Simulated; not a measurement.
Data:

LuN:
```cif
data_Lu4N4
_chemical_formula_sum 'Lu4 N4'
_space_group_name_H-M_alt 'Fm-3m'
_space_group_IT_number 225
_space_group_name_Hall '-F 4 2 3'
_cell_length_a 4.73697
_cell_length_b 4.73697
_cell_length_c 4.73697
_cell_angle_alpha 90.000
_cell_angle_beta 90.000
_cell_angle_gamma 90.000
loop_
_atom_site_label
_atom_site_type_symbol
_atom_site_symmetry_multiplicity
_atom_site_Wyckoff_symbol
_atom_site_fract_x
_atom_site_fract_y
_atom_site_fract_z
_atom_site_occupancy
Lu1 Lu 4 a 0.00000 0.00000 0.00000 1
N1 N 4 b 0.50000 0.50000 0.50000 1
```
(The calculation used a cell of 2 atoms; values per cell refer to that cell.)

This is the r²SCAN-relaxed structure.

**Question.** All from r²SCAN (plane waves, PAW), unless another level is named. Predict the band gap.

**Answer.** 0.20 eV (indirect).

**Question.** Predict the formation energy from the elements (no fitted shifts).

**Answer.** -2.07 eV/atom.

**Question.** Next, the smallest direct gap on the standard path?

**Answer.** 0.89 eV.

**Question.** Next, the conduction-band minimum?

**Answer.** at X (3 equivalent valleys).

**Question.** Predict the valence-band maximum.

**Answer.** at Γ.

The first step of the workflow began from a Materials Project structure, measured or hypothetical; the Crystallography Open Database files this formula in space group No. 225, but the cells were not matched. Whether it is the stable phase at ambient conditions was not checked. The r²SCAN relaxation kept the symmetry of its start; its stability against distortions is not shown here. The references are the lowest solids computed at this level, not always the standard phases (solids in place of the gases). Scalar-relativistic: spin–orbit coupling is off unless named, which matters more the heavier the elements.

Potentials: the later of the program's two PAW sets.
